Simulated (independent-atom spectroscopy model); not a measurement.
**X-ray reflectivity of VO₂ / GaAs / Si**

Simulated: specular X-ray reflectivity by Parratt recursion with Névot-Croce roughness and Henke factors; no beam divergence or background; θ is the grazing angle of incidence, not 2θ. Photon energy 10000 eV; layers from the top.

```csv
layer,density (g/cm³),thickness (nm),roughness of its top (nm)
VO₂,4.02,2.74,0.86
GaAs,5.23,38,0.34
Si,2.33,substrate,0.58
```

| θ (°) | log₁₀ R |
| --- | --- |
| 0.07 | -0.01 |
| 0.09 | -0.01 |
| 0.11 | -0.02 |
| 0.13 | -0.02 |
| 0.15 | -0.02 |
| 0.17 | -0.03 |
| 0.19 | -0.03 |
| 0.21 | -0.05 |
| 0.23 | -0.08 |
| 0.25 | -0.42 |
| 0.27 | -0.67 |
| 0.29 | -1.26 |
| 0.31 | -1.41 |
| 0.33 | -1.26 |
| 0.35 | -2.08 |
| 0.37 | -1.98 |
| 0.39 | -1.71 |
| 0.41 | -2.18 |
| 0.43 | -2.98 |
| 0.45 | -2.20 |
| 0.47 | -2.24 |
| 0.49 | -3.01 |
| 0.51 | -3.10 |
| 0.53 | -2.56 |
| 0.55 | -2.71 |
| 0.57 | -3.70 |
| 0.59 | -3.37 |
| 0.61 | -2.91 |
| 0.63 | -3.10 |
| 0.65 | -4.22 |
| 0.67 | -3.68 |
| 0.69 | -3.22 |
| 0.71 | -3.41 |
| 0.73 | -4.52 |
| 0.75 | -4.00 |
| 0.77 | -3.51 |
| 0.79 | -3.65 |
| 0.81 | -4.63 |
| 0.83 | -4.35 |
| 0.85 | -3.77 |

The reflectivity stays below one half from 0.25° on. Away from its ends the grid shows 8 minima deeper than 0.02 in log₁₀ R, and log₁₀ R is -3.8 at 0.85°.
